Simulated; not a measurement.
Consider the following.

ZrO$_{2}$:
```xyz
12
Lattice="5.2566 0.0000 0.0000 0.0000 5.0500 0.0000 0.0000 0.0000 5.0703" Properties=species:S:1:pos:R:3 pbc="T T T"
Zr     5.0918     3.7006     3.8163
Zr     0.1648     1.3495     1.2812
Zr     2.4635     1.3495     3.8163
Zr     2.7931     3.7006     1.2812
O      3.3266     4.6963     4.5193
O      1.9300     0.3537     1.9841
O      0.6983     0.3537     4.5193
O      4.5583     4.6963     1.9841
O      4.0368     2.3322     5.0703
O      1.2198     2.7179     2.5351
O      1.4085     2.7179     5.0703
O      3.8481     2.3322     2.5351
```

This is the PBEsol-relaxed structure.

### Question
All from DFT-PBEsol with PAW potentials, unless another level is named. Give the formation energy from the elements (no fitted shifts).

### Answer
-3.46 eV/atom.

### Question
Give the smallest direct gap on the standard path.

### Answer
3.97 eV.

### Question
Give the gap with spin–orbit coupling.

### Answer
3.84 eV.

### Question
Give the HSE06 gap on the PBEsol cell.

### Answer
5.54 eV.

### Question
And the valence-band maximum?

### Answer
at Γ.

Space group Pca2_1. The PBEsol relaxation kept the symmetry of its start. No spin polarisation was allowed. The references are the lowest solids computed at this level, not always the standard phases (solids in place of the gases). Scalar-relativistic: spin–orbit coupling is off unless named, which matters more the heavier the elements.

Potentials: the later of the program's two PAW sets.
